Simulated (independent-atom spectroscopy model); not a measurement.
# X-ray reflectivity of WO₃ / La / SrTiO₃

Calculated: specular X-ray reflectivity by Parratt recursion with Névot-Croce roughness and Henke factors; no beam divergence or background; θ is the grazing angle of incidence, not 2θ. Photon energy 8047.8 eV; layers from the top.

```tsv
layer	density (g/cm³)	thickness (nm)	roughness of its top (nm)
WO₃	6.97	26	0.14
La	5.26	10.7	0.92
SrTiO₃	5.12	substrate	0.25
```

```tsv
θ (°)	log₁₀ R
0.08	-0.01
0.11	-0.02
0.14	-0.02
0.17	-0.03
0.2	-0.04
0.23	-0.05
0.26	-0.06
0.29	-0.09
0.32	-0.14
0.35	-0.34
0.38	-0.98
0.41	-0.94
0.44	-1.23
0.47	-1.56
0.5	-1.67
0.53	-1.65
0.56	-1.73
0.59	-2.05
0.62	-2.31
0.65	-2.10
0.68	-2.08
0.71	-2.36
0.74	-2.62
0.77	-2.54
0.8	-2.53
0.83	-2.63
0.86	-2.70
0.89	-2.80
0.92	-2.98
0.95	-2.98
0.98	-2.86
1.01	-2.91
1.04	-3.18
1.07	-3.31
1.1	-3.16
1.13	-3.14
1.16	-3.30
1.19	-3.41
1.22	-3.38
1.25	-3.44
1.28	-3.54
1.31	-3.51
1.34	-3.47
1.37	-3.61
1.4	-3.78
1.43	-3.71
1.46	-3.62
1.49	-3.72
1.52	-3.90
1.55	-3.87
1.58	-3.81
1.61	-3.89
1.64	-4.01
1.67	-3.97
1.7	-3.94
1.73	-4.07
1.76	-4.17
1.79	-4.08
1.82	-4.05
1.85	-4.18
```

The reflectivity stays below one half from 0.35° on. Away from its ends the grid shows 11 minima deeper than 0.02 in log₁₀ R, and log₁₀ R is -4.2 at 1.85°.
